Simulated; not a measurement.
# Data sheet: MnCuAs (DFT)

MnCuAs:
```
CELL_PARAMETERS angstrom
      3.57587     0.00000     0.00000
      0.00000     3.57587     0.00000
      0.00000     0.00000     6.32175
ATOMIC_POSITIONS crystal
  Mn 0.00000 0.00000 0.14890
  Mn 0.50000 0.50000 0.85110
  Cu 0.00000 0.50000 0.50000
  Cu 0.50000 0.00000 0.50000
  As 0.00000 0.00000 0.77572
  As 0.50000 0.50000 0.22428
```
The run is spin-polarised; directions of the spins, atom by atom: ↑ ↓ 0 0 0 0.

Space group P4/nmm (No. 129); conventional cell a = 3.576 Å, b = 3.576 Å, c = 6.322 Å, α = 90.00°, β = 90.00°, γ = 90.00°.

Method: DFT-PBEsol with PAW potentials. Structure relaxed to zero pressure with the same functional. Other levels are named where they apply.

Cell and energy:

```json
{
  "volume_per_atom": "13.47 Å³",
  "density": "7.95 g/cm³",
  "Formation energy from the elements (no fitted shifts)": "-0.027 eV/atom"
}
```

Electronic structure:

```json
{
  "electronic_character": "metallic (no gap)",
  "Density of states at the Fermi level": "0.27 states/eV per atom (mean over ±0.08 eV)"
}
```

Magnetism:

```json
{
 "magnetic_order": "antiferromagnetic",
 "net_moment": "0.00 μB per atom"
}
```

Mechanics:

```json
{
  "Bulk modulus (Birch–Murnaghan fit)": "102 GPa",
  "Pressure derivative B′": "5.2"
}
```

The workflow started from a Materials Project entry (that database holds measured and hypothetical structures alike); the Crystallography Open Database copy checked does not list it. Whether it is the stable phase at ambient conditions was not checked. The PBEsol relaxation kept the symmetry of its start, as lowered by the spin order; whether a distortion lowers the energy is not shown. Spin order of the final state: antiferromagnetic, chosen from 5 collinear starts compared on coarse meshes (ties went to the first, and starts can fall back to one state), not a proven ground state. Point labels and valley counts follow the cell and symmetry of the run, lower than the named group. The references are the lowest solids computed at this level, not always the standard phases. Scalar-relativistic: spin–orbit coupling is off unless named, which matters more the heavier the elements.

Potentials: the later of the program's two PAW sets.
